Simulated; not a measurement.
# Ag: stiffness from a series of strains

```yaml
crystal:
  lattice:
    - [2.93000, 0.00000, 0.00000]
    - [-1.46500, 2.53745, 0.00000]
    - [0.00000, 0.00000, 4.79000]
  atoms:
    - { symbol: Ag, position: [0.33333, 0.66667, 0.25000] }
    - { symbol: Ag, position: [0.66667, 0.33333, 0.75000] }
```

Atom numbers follow the list: Ag1, Ag2.

The conventional cell has a = 2.930 Å, b = 2.930 Å, c = 4.790 Å, α = 90.00°, β = 90.00°, γ = 120.00°. Around Ag (atom 1) lie 12 Ag at 2.93 Å.

The cell comes from COD entry 1509145, which wasn't checked; take it as a given geometry.

Level of theory: DFT, LDA, all-electron LAPW, scalar-relativistic.

Numerical set-up: a Γ-centred 14×14×8 k mesh, Fermi–Dirac smearing of 0.05 eV, basis error target 0.25 meV/atom, no spin polarisation.

The strain is applied along the Cartesian axes of the cell as listed (the other components stay zero). Fractional coordinates are held (clamped ions).

σ is the change of stress from the unstrained cell, whose pressure is -10.60 GPa (positive in compression); in σ tension is positive, so slopes are stress–strain coefficients at that pressure. In a metal the k mesh adds noise.

Only quantities that a quadratic follows smoothly over the whole series are listed; rougher ones are left out.

```tsv
εxx = εyy	σzz (GPa)	σxx (GPa)
-0.0200	-2.30	-3.95
0.0000	0.00	0.00
0.0100	0.90	1.57
0.0200	1.70	2.88
```

Task: Fit the series and read off the stiffness at zero strain.

Result: Least-squares fits y = p0 + p1 x + p2 x² to the rows give σzz (GPa): p1 = 99.8, p2 = -730; σxx (GPa): p1 = 171, p2 = -1300. So C13 + C23 = 100 GPa and C11 + C12 = 171 GPa, for these axes.

Task: One run, at εxx = εyy = -0.0100, is withheld. Predict its row.

Result: The fits give -1.08, -1.84; the run gave -1.05, -1.83.

Timing: 5 timed runs behind this (inputs of 2 atoms) needed 27 to 39 s of wall time each (median 32 s), on one thread of Intel Xeon Platinum 8375C (Ice Lake) or Intel Xeon Platinum 8488C (Sapphire Rapids). Launch command: `dft run input.yaml --threads 1 --pin off --max-ram 3072MiB --backend cpu --events-out ev --progress --plain --runs-dir out`. The hosts were shared, and the program was a development build.
